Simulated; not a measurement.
Input:

Input:
```yaml
crystal:
  lattice:
    - [3.2093197158, 0.0, 0.0]
    - [-1.6046598579, 2.7793524027, 0.0]
    - [0.0, 0.0, 12.1245253835]
  atoms:
    - { symbol: Ge, position: [0.3333333333, 0.6666666667, 0.75] }
    - { symbol: Ge, position: [0.6666666667, 0.3333333333, 0.25] }
    - { symbol: Mo, position: [0.3333333333, 0.6666666667, 0.0844159878] }
    - { symbol: Mo, position: [0.6666666667, 0.3333333333, 0.5844159878] }
    - { symbol: Mo, position: [0.6666666667, 0.3333333333, 0.9155840122] }
    - { symbol: Mo, position: [0.3333333333, 0.6666666667, 0.4155840122] }
    - { symbol: N, position: [0.0, 0.0, 0.0] }
    - { symbol: N, position: [0.0, 0.0, 0.5] }
kpoints:
  mp_grid: { grid: [15, 15, 4] }
basis: { xc_grid: 2 }
hamiltonian:
  xc: pbe
  pseudopotentials: { paw: { folder: ./paw }, kind: paw }
scf:
  occupations: { method: gaussian, width: 0.05 }
relax:
  f_tol: 0.01
  max_steps: 60
  cell: { stress_tol: 0.015 }
output: { eigenvalues: true }
```

Output (shortened):

```
Pseudopotential: Ge, paw, valence charge 14
Pseudopotential: Mo, paw, valence charge 14
Pseudopotential: N, paw, valence charge 5
Functional definition: PBE
Crystal: 8 atoms, lattice volume = 108.149 Å³
Basis set: ecut = 420 eV, 2129 PW (Γ), exchange–correlation on 48×48×180 points (8 copies of the dense FFT grid, shifted against one another)
Bands: 57, of which v1, the nominal top of the filled ones, is band 47 counted from 1 (46 counted from 0)
Symmetry: 24 space group operations
Space group: P63/mmc (ITA 194), of the structure as read, at distance tolerance 4.8e-5 Å
k-points: 81 of 900
SCF iter   1: F=—  HF=-29189.509205 eV  |F-HF|=—  |Δ(HF+E_count)|=         —  Δρ=1.15e-1  dr2=3.62e1  ethr=3.10e-3  ⟨swp⟩=5.9  Hψ=16667  notcnv=0  defer=14
preconditioner: auto → Kerker (q_TF=auto, 2.665 Å⁻¹)
SCF iter   2: F=—  HF=-29184.692907 eV  |F-HF|=—  |Δ(HF+E_count)|=    4.82e0  Δρ=5.83e-2  dr2=1.09e1  ethr=3.10e-3  ⟨swp⟩=3.7  Hψ=9721  notcnv=0  defer=297
SCF iter   3: F=—  HF=-29182.944400 eV  |F-HF|=—  |Δ(HF+E_count)|=    1.75e0  Δρ=1.20e-2  dr2=3.47e-1  ethr=3.10e-3  ⟨swp⟩=4.1  Hψ=9542  notcnv=0  defer=302
SCF iter   4: F=—  HF=-29182.896408 eV  |F-HF|=—  |Δ(HF+E_count)|=   4.80e-2  Δρ=4.12e-3  dr2=3.19e-2  ethr=3.69e-4  ⟨swp⟩=2.4  Hψ=8449  notcnv=0  defer=272
SCF iter   5: F=—  HF=-29182.873556 eV  |F-HF|=—  |Δ(HF+E_count)|=   2.29e-2  Δρ=1.88e-3  dr2=9.18e-3  ethr=3.39e-5  ⟨swp⟩=2.0  Hψ=6985  notcnv=0  defer=272
SCF iter   6: F=—  HF=-29182.872369 eV  |F-HF|=—  |Δ(HF+E_count)|=   1.19e-3  Δρ=6.61e-4  dr2=4.62e-4  ethr=9.77e-6  ⟨swp⟩=2.0  Hψ=5675  notcnv=0  defer=272
SCF iter   7: F=—  HF=-29182.872284 eV  |F-HF|=—  |Δ(HF+E_count)|=   8.53e-5  Δρ=1.28e-4  dr2=2.09e-5  ethr=4.92e-7  ⟨swp⟩=2.0  Hψ=5996  notcnv=0  defer=272
SCF iter   8: F=—  HF=-29182.872301 eV  |F-HF|=—  |Δ(HF+E_count)|=   1.73e-5  Δρ=4.16e-5  dr2=2.05e-6  ethr=2.23e-8  ⟨swp⟩=2.4  Hψ=7068  notcnv=0  defer=272
SCF iter   9: F=-29182.872300 eV  HF=-29182.872300 eV  |F-HF|=9.52e-9  |Δ(HF+E_count)|=   4.13e-7  Δρ=8.11e-6  dr2=8.98e-8  ethr=1.06e-10  ⟨swp⟩=9.5  Hψ=22211  notcnv=0
SCF 1 converged in 9 iterations: F = -29182.872300 eV  dr2 = 8.98e-8
relax step   1: F+E_penalty+E_count = -29182.87230040 eV  Δ(F+E_penalty+E_count) = +0.000e0 eV  max|allowed force component| = 5.034e-2 eV/Å  Δτ_max = 0.0000 Å  P = -0.023 GPa  Ω = 108.149 Å³  (9 SCF iters, dr2 threshold 1.00e-7 eV, accepted)
Crystal: 8 atoms, lattice volume = 108.272 Å³
Basis set: ecut = 420 eV, 2153 PW (Γ), exchange–correlation on 48×48×180 points (8 copies of the dense FFT grid, shifted against one another)
iter 1 solved again at ethr=1.34e-6 eV; its pass at ethr=3.10e-3 eV (dr2=1.26e-3 eV) is discarded
SCF iter   1: F=—  HF=-29182.872581 eV  |F-HF|=—  |Δ(HF+E_count)|=         —  Δρ=5.89e-4  dr2=1.23e-3  ethr=1.34e-6  ⟨swp⟩=2.0  Hψ=19313  notcnv=0
preconditioner: auto → Kerker (q_TF=auto, 2.665 Å⁻¹)
SCF iter   2: F=—  HF=-29182.872476 eV  |F-HF|=—  |Δ(HF+E_count)|=   1.05e-4  Δρ=3.42e-4  dr2=4.67e-4  ethr=1.31e-6  ⟨swp⟩=1.1  Hψ=4622  notcnv=0
SCF iter   3: F=—  HF=-29182.872406 eV  |F-HF|=—  |Δ(HF+E_count)|=   7.05e-5  Δρ=9.34e-5  dr2=3.08e-5  ethr=4.97e-7  ⟨swp⟩=2.0  Hψ=5348  notcnv=0
SCF iter   4: F=—  HF=-29182.872417 eV  |F-HF|=—  |Δ(HF+E_count)|=   1.06e-5  Δρ=3.95e-5  dr2=3.55e-6  ethr=3.28e-8  ⟨swp⟩=2.0  Hψ=7101  notcnv=0
SCF iter   5: F=—  HF=-29182.872416 eV  |F-HF|=—  |Δ(HF+E_count)|=   1.01e-6  Δρ=2.08e-5  dr2=2.93e-7  ethr=3.78e-9  ⟨swp⟩=2.0  Hψ=7142  notcnv=0
SCF iter   6: F=-29182.872416 eV  HF=-29182.872416 eV  |F-HF|=3.09e-8  |Δ(HF+E_count)|=   3.06e-8  Δρ=4.12e-6  dr2=3.89e-8  ethr=1.68e-10  ⟨swp⟩=4.5  Hψ=14614  notcnv=0
SCF 2 converged in 6 iterations: F = -29182.872416 eV  dr2 = 3.89e-8
relax step   2: F+E_penalty+E_count = -29182.87241557 eV  Δ(F+E_penalty+E_count) = -1.152e-4 eV  max|allowed force component| = 2.879e-2 eV/Å  Δτ_max = 0.0032 Å  P = -0.060 GPa  Ω = 108.272 Å³  energy of the carried Pulay correction = -9.809e-5 eV  (6 SCF …
Crystal: 8 atoms, lattice volume = 108.200 Å³
iter 1 solved again at ethr=2.05e-7 eV; its pass at ethr=3.10e-3 eV (dr2=1.93e-4 eV) is discarded
SCF iter   1: F=—  HF=-29182.872577 eV  |F-HF|=—  |Δ(HF+E_count)|=         —  Δρ=2.19e-4  dr2=1.88e-4  ethr=2.05e-7  ⟨swp⟩=3.0  Hψ=19087  notcnv=0
preconditioner: auto → Kerker (q_TF=auto, 2.665 Å⁻¹)
SCF iter   2: F=—  HF=-29182.872564 eV  |F-HF|=—  |Δ(HF+E_count)|=   1.26e-5  Δρ=1.28e-4  dr2=7.15e-5  ethr=2.00e-7  ⟨swp⟩=1.1  Hψ=4625  notcnv=0
SCF iter   3: F=—  HF=-29182.872571 eV  |F-HF|=—  |Δ(HF+E_count)|=   7.35e-6  Δρ=3.37e-5  dr2=4.20e-6  ethr=7.60e-8  ⟨swp⟩=2.0  Hψ=5314  notcnv=0
SCF iter   4: F=—  HF=-29182.872568 eV  |F-HF|=—  |Δ(HF+E_count)|=   3.13e-6  Δρ=1.40e-5  dr2=4.56e-7  ethr=4.47e-9  ⟨swp⟩=2.0  Hψ=7094  notcnv=0
iter 5 did not close the SCF: its close was put off for the readings that it lacked (scf_convergence_deferred on its scf_iter line)
SCF iter   5: F=-29182.872568 eV  HF=-29182.872568 eV  |F-HF|=4.94e-9  |Δ(HF+E_count)|=   1.22e-7  Δρ=6.92e-6  dr2=3.50e-8  ethr=4.85e-10  ⟨swp⟩=2.0  Hψ=7143  notcnv=0
SCF iter   6: F=-29182.872568 eV  HF=-29182.872568 eV  |F-HF|=5.37e-9  |Δ(HF+E_count)|=   3.57e-9  Δρ=1.40e-6  dr2=6.22e-9  ethr=3.72e-11  ⟨swp⟩=2.1  Hψ=14904  notcnv=0
SCF 3 converged in 6 iterations: F = -29182.872568 eV  dr2 = 6.22e-9
relax step   3: F+E_penalty+E_count = -29182.87256815 eV  Δ(F+E_penalty+E_count) = -1.526e-4 eV  max|allowed force component| = 1.305e-3 eV/Å  Δτ_max = 0.0013 Å  P = +0.007 GPa  Ω = 108.200 Å³  energy of the carried Pulay correction = -4.118e-5 eV  (6 SCF …
Crystal: 8 atoms, lattice volume = 108.200 Å³
Basis set: ecut = 420 eV, 2153 PW (Γ), exchange–correlation on 48×48×162 points (8 copies of the dense FFT grid, shifted against one another)
iter 1 solved again at ethr=7.21e-8 eV; its pass at ethr=3.10e-3 eV (dr2=6.78e-5 eV) is discarded
SCF iter   1: F=—  HF=-29182.872634 eV  |F-HF|=—  |Δ(HF+E_count)|=         —  Δρ=1.09e-5  dr2=1.18e-8  ethr=7.21e-8  ⟨swp⟩=3.5  Hψ=28629  notcnv=0
preconditioner: auto → Kerker (q_TF=auto, 2.665 Å⁻¹)
SCF iter   2: F=—  HF=-29182.872627 eV  |F-HF|=—  |Δ(HF+E_count)|=   7.23e-6  Δρ=5.57e-6  dr2=3.69e-9  ethr=1.25e-11  ⟨swp⟩=2.9  Hψ=9096  notcnv=0
SCF iter   3: F=—  HF=-29182.872627 eV  |F-HF|=—  |Δ(HF+E_count)|=   9.03e-8  Δρ=5.85e-7  dr2=5.46e-10  ethr=3.93e-12  ⟨swp⟩=2.3  Hψ=6898  notcnv=0
SCF iter   4: F=—  HF=-29182.872627 eV  |F-HF|=—  |Δ(HF+E_count)|=  1.09e-10  Δρ=3.76e-7  dr2=1.22e-10  ethr=1.00e-12  ⟨swp⟩=2.0  Hψ=5771  notcnv=0
SCF iter   5: F=—  HF=-29182.872627 eV  |F-HF|=—  |Δ(HF+E_count)|=  2.26e-10  Δρ=1.54e-7  dr2=1.34e-11  ethr=1.00e-12  ⟨swp⟩=1.0  Hψ=4617  notcnv=0
iter 6 did not close the SCF: its close was put off for the readings that it lacked (scf_convergence_deferred on its scf_iter line)
SCF iter   6: F=-29182.872627 eV  HF=-29182.872627 eV  |F-HF|=1.09e-11  |Δ(HF+E_count)|=  6.18e-11  Δρ=2.00e-8  dr2=2.60e-13  ethr=1.00e-12  ⟨swp⟩=1.0  Hψ=4617  notcnv=0
iter 7 did not close the SCF: its close was put off for the readings that it lacked (scf_convergence_deferred on its scf_iter line)
SCF iter   7: F=-29182.872627 eV  HF=-29182.872627 eV  |F-HF|=1.09e-11  |Δ(HF+E_count)|=  1.09e-11  Δρ=4.50e-9  dr2=2.34e-14  ethr=1.00e-12  ⟨swp⟩=1.0  Hψ=4617  notcnv=0
iter 8 did not close the SCF: its close was put off for the readings that it lacked (scf_convergence_deferred on its scf_iter line)
SCF iter   8: F=-29182.872627 eV  HF=-29182.872627 eV  |F-HF|=1.46e-11  |Δ(HF+E_count)|=  1.46e-11  Δρ=1.76e-9  dr2=8.31e-15  ethr=1.00e-12  ⟨swp⟩=1.0  Hψ=4617  notcnv=0
iter 9 did not close the SCF: its close was put off for the readings that it lacked (scf_convergence_deferred on its scf_iter line)
SCF iter   9: F=-29182.872627 eV  HF=-29182.872627 eV  |F-HF|=3.64e-12  |Δ(HF+E_count)|=  7.28e-12  Δρ=5.91e-10  dr2=2.93e-16  ethr=1.00e-12  ⟨swp⟩=1.0  Hψ=4617  notcnv=0
SCF iter  10: F=-29182.872627 eV  HF=-29182.872627 eV  |F-HF|=3.64e-12  |Δ(HF+E_count)|=  3.64e-12  Δρ=1.48e-10  dr2=1.90e-17  ethr=1.00e-12  ⟨swp⟩=1.8  Hψ=9723  notcnv=0
SCF 4 converged in 10 iterations: F = -29182.872627 eV  dr2 = 1.90e-17
relax step   4: F+E_penalty+E_count = -29182.87262734 eV  Δ(F+E_penalty+E_count) = -5.919e-5 eV  max|allowed force component| = 1.248e-3 eV/Å  Δτ_max = 0.0000 Å  P = +0.007 GPa  Ω = 108.200 Å³  stress off target by 1.37e-2 GPa  SCF on the basis re-selected at …
basis re-selected at this cell: Δ(F+E_penalty+E_count) = -5.919e-5 eV, ΔP = +0.000 GPa vs the last step
the relaxation is at rest under the 24 symmetry operations that the run kept from its start: a minimum is not shown …
SCF converged after 10 iterations
Stability not checked: this state was not tested for a lower state beside it, because too few of the mixer's solves of this state at the end of the SCF gave a …
Free energy (F): -29182.872627 eV
Harris-Foulkes:  -29182.872627 eV  (|F-HF|=3.64e-12)
Internal energy: -29182.866431 eV  (E = F + TS)
E sigma→0 (E₀):  -29182.869529 eV
Entropy (-TS):   -0.006196 eV (-0.775 meV/atom)
Fermi energy:    17.954204 eV
--- Per-component energies (eV) ---
  E_band       = -395.356279
  E_kinetic    = 2136.839385
  E_local      = -7321.244319  (includes V_loc(G=0)·N_el)
  E_nonlocal   = 1103.551000
  E_hartree    = 3054.005409
  E_xc         = -967.272246
  E_vxc        = -1160.458653  (∫ρ·V_xc dr)
  E_paw        = -17130.745633  (= ΣΔE_a)
  E_vpaw       = -1262.056524  (= ΣTr[D̂ρ^β])
  E_aug_tail   = 0.002013  (compensation charges beyond the density's cutoff)
  E_ewald      = -10058.002041
  E_smearing   = -0.006196  (= −TS)
  E_closure    =  0.000000  (closes the sum)
  Σ components = -29182.872627   (vs F -29182.872627, Δ=0.00e0)
  [band-id]    e_kinetic+e_local+e_nonlocal+2·e_hartree+e_vxc+e_vpaw+e_augmentation_tail = -395.356279   (vs E_band -395.356279, Δ=-6.35e-8)
--- Forces (eV/Å), atoms counted from 1 ---
  atom   1  Ge     0.00000000     0.00000000     0.00000000
  atom   2  Ge     0.00000000     0.00000000     0.00000000
  atom   3  Mo     0.00000000     0.00000000     0.00124800
  atom   4  Mo     0.00000000     0.00000000     0.00124800
  atom   5  Mo     0.00000000     0.00000000    -0.00124800
  atom   6  Mo     0.00000000     0.00000000    -0.00124800
  atom   7  N      0.00000000     0.00000000     0.00000000
  atom   8  N      0.00000000     0.00000000     0.00000000
  max |Σ_I F_I| component: 7.40e-17 eV/Å
--- Stress (GPa, compression-positive) ---
        0.013697       0.000000       0.000000
        0.000000       0.013697       0.000000
        0.000000       0.000000      -0.005964
  P = ⅓ Tr σ = 0.0071 GPa (0.071 kbar)
--- Band table (eV; the first three rows and the last of 81) ---
  k-point 0: bands = ["-43.7357", "-43.7353", "-43.5718", "-43.5713", "-18.1954", "-18.1826", "-17.7416", "-17.7416", "-17.7412", "-17.7412", "-17.5703", "-17.5703", "-17.5698", "-17.5698", "-17.4471", "-17.4324", "-6.7078", "-6.7078", "-6.7077", "-6.7077", …
  k-point 1: bands = ["-43.7356", "-43.7353", "-43.5717", "-43.5714", "-18.1935", "-18.1845", "-17.7416", "-17.7416", "-17.7413", "-17.7413", "-17.5702", "-17.5702", "-17.5699", "-17.5699", "-17.4449", "-17.4346", "-6.7078", "-6.7078", "-6.7078", "-6.7078", …
  k-point 2: bands = ["-43.7355", "-43.7355", "-43.5715", "-43.5715", "-18.1890", "-18.1890", "-17.7414", "-17.7414", "-17.7414", "-17.7414", "-17.5701", "-17.5701", "-17.5701", "-17.5701", "-17.4397", "-17.4397", "-6.7078", "-6.7078", "-6.7078", "-6.7078", …
  k-point 80: bands = ["-43.6137", "-43.6137", "-43.6134", "-43.6134", "-18.1584", "-18.1584", "-18.1097", "-18.1097", "-18.1079", "-18.1079", "-17.7178", "-17.7178", "-17.5270", "-17.5270", "-17.5223", "-17.5223", "-6.6845", "-6.6845", "-6.6833", "-6.6833", …
--- Relaxed structure (3 steps of the walk, 3 accepted, 1 SCFs on fresh bases) ---
  F+E_penalty+E_count = -29182.87262734 eV   max|allowed force component| = 1.248e-3 eV/Å   (the final SCF, on the basis selected at the relaxed cell)
  cell:  # Å, volume = 108.2004 Å³
    - [3.2117862142099205, 0.0, 0.0]
    - [-1.6058931071049602, 2.7814884530304402, 0.0]
    - [0.0, 0.0, 12.111696428765828]
  atoms:
    - { symbol: Ge, position: [0.33333333333333326, 0.6666666666666665, 0.75] }
    - { symbol: Ge, position: [0.6666666666666665, 0.33333333333333326, 0.24999999999999997] }
    - { symbol: Mo, position: [0.33333333333333326, 0.6666666666666665, 0.08425286326839343] }
    - { symbol: Mo, position: [0.6666666666666665, 0.33333333333333326, 0.5842528632683934] }
    - { symbol: Mo, position: [0.6666666666666665, 0.33333333333333326, 0.9157471367316063] }
    - { symbol: Mo, position: [0.33333333333333326, 0.6666666666666665, 0.4157471367316065] }
    - { symbol: N, position: [0.0, 0.0, 0.0] }
    - { symbol: N, position: [0.0, 0.0, 0.49999999999999994] }
```

Cost: very roughly 110 core-seconds on shared cores.

Space group P6_3/mmc. The start of the workflow was typed in or built on a structure type; neither database checked (COD, Materials Project) lists it. Its standing as an ambient phase is unchecked. The cell was relaxed with PBE under the symmetry of its start; whether a distortion lowers the energy is not shown. The run is not spin-polarised. Spin–orbit coupling is left out wherever it is not named.

Potentials: the earlier of the program's two PAW sets.

The program is a plane-wave DFT code.
